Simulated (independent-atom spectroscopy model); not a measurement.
Calculated thin-foil intensities (RBEB ionisation, xraylib yields and rates) for an ideal detector. Only a fixed set of main lines is modelled (Kα, Kβ; from Sc Lℓ, Lη, Lα, Lβ1-4,6,15, Lγ1-3; from Gd Mα and Mβ, which are rough), and Siegbahn partners within 80 eV are merged at their weighted mean. Lines under 0.5 % are left out. Conditions: 100 keV beam, spectrum up to 20 keV.

Question: Every element of the compound shows at least one peak. Which elements are present, and in what ratio?

```
energy (keV)  relative intensity
       0.811                 3.7
       0.831                0.86
       0.929                59.1
       0.949                15.2
       1.022                 3.0
       1.740               100.0
       1.792                 2.4
       1.836                 2.8
       1.876                0.82
       2.042                60.7
       2.124                25.0
       2.196                 4.0
       2.219                0.74
       2.503                0.58
       8.041                49.0
       8.905                 6.6
      15.691                 8.5
      15.775                16.2
      17.662                 4.0
      17.969                0.58
```

In this model the signal per atom, relative to the largest, is 0.974 for the peak at 0.929, 0.823 for the peak at 1.740, 1.00 for the peak at 2.042.

Answer: ZrSi₂Cu. Assignments: 0.811 Cu Lℓ, 0.831 Cu Lη, 0.929 Cu Lα1,2, 0.949 Cu Lβ1, 1.022 Cu Lβ3,4, 1.740 Si Kα1,2, 1.792 Zr Lℓ, 1.836 Si Kβ1,3, 1.876 Zr Lη, 2.042 Zr Lα1,2, 2.124 Zr Lβ1, 2.196 Zr Lβ3,4, 2.219 Zr Lβ2,15, 2.503 Zr Lγ2,3, 8.041 Cu Kα1,2, 8.905 Cu Kβ1,3, 15.691 Zr Kα2, 15.775 Zr Kα1, 17.662 Zr Kβ1,3, 17.969 Zr Kβ2. Intensity over signal per atom gives Cu 59.1/0.974 ≈ 61, Si 100.0/0.823 ≈ 120, Zr 60.7/1.00 ≈ 61, in the ratio 1 : 2 : 1.
